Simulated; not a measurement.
BiOF:
```
CELL_PARAMETERS angstrom
      3.69444     0.00000     0.00000
      0.00000     3.69444     0.00000
      0.00000     0.00000     6.08345
ATOMIC_POSITIONS crystal
  Bi 0.00000 0.50000 0.78794
  Bi 0.50000 0.00000 0.21206
  O  0.00000 0.00000 0.00000
  O  0.50000 0.50000 0.00000
  F  0.50000 0.00000 0.65133
  F  0.00000 0.50000 0.34867
```

Cartesian axes are those of the cell as given.

**Question.** Give the high-frequency dielectric tensor and the Born effective charge tensors of the independent atoms from DFPT, LDA (plane waves, PAW).

**Answer.** 
ε∞:
```
5.31  0.00  0.00
0.00  5.31  0.00
0.00  0.00  4.46
```
Z* of atom 1 (Bi), rows: field, columns: displacement, in e:
```
4.59  0.00  0.00
0.00  4.59  0.00
0.00  0.00  3.77
```
Z* of atom 3 (O), rows: field, columns: displacement, in e:
```
-2.80   0.00   0.00
 0.00  -2.80   0.00
 0.00   0.00  -1.87
```
Z* of atom 5 (F), rows: field, columns: displacement, in e:
```
-1.78   0.00   0.00
 0.00  -1.78   0.00
 0.00   0.00  -1.89
```

Static charges for comparison (Bader): Bi1 +1.95, O3 -1.15, F5 -0.81 e. Born charges measure polarisation by displacement and can exceed these by far.

Space group P4/nmm. The first step of the workflow began from a Materials Project structure, measured or hypothetical; the Crystallography Open Database files this formula in space group No. 129, but the cells were not matched. Its standing as an ambient phase is unchecked. The cell was relaxed with LDA under the symmetry of its start; its stability against distortions is not shown here. A crystal of weakly bound units computed without a dispersion correction: the cell and the soft elastic constants depend strongly on that. Scalar-relativistic: spin–orbit coupling is off unless named, which matters more the heavier the elements.

Potentials: the later of the program's two PAW sets.
